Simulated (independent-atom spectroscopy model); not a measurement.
**Angle-resolved photoemission from 5.5 nm AlN on InP**

Calculated: angle-resolved photoelectron peak ratio of a uniform film on a substrate, with effective attenuation lengths from TPP-2M inelastic mean free paths (nominal band gaps) corrected for elastic scattering by the single-scattering albedo, Dirac-Hartree-Slater cross sections, magic-angle geometry in the dipole approximation. Angles are from the surface normal. Film AlN (2.88 g/cm³) on InP (4.81 g/cm³), photon energy 1253.6 eV, peaks N 1s (film) and In 3d5/2 (substrate).

Attenuation lengths: 1.91 nm for the film peak in the film, 1.83 nm for the substrate peak in the film and 1.61 nm in the substrate.

The ratio is R = R∞·[1 − exp(−d/(L_f cos θ))]/exp(−d/(L_s cos θ)), with L_f and L_s the first two lengths and R∞ = 0.3476 the ratio of the bulk signals, which holds the third.

| emission angle (°) | film/substrate ratio |
| --- | --- |
| 0 | 6.60 |
| 10 | 6.94 |
| 20 | 8.09 |
| 30 | 10.7 |
| 40 | 17.1 |
| 45 | 23.9 |
| 50 | 36.7 |
| 55 | 64.8 |
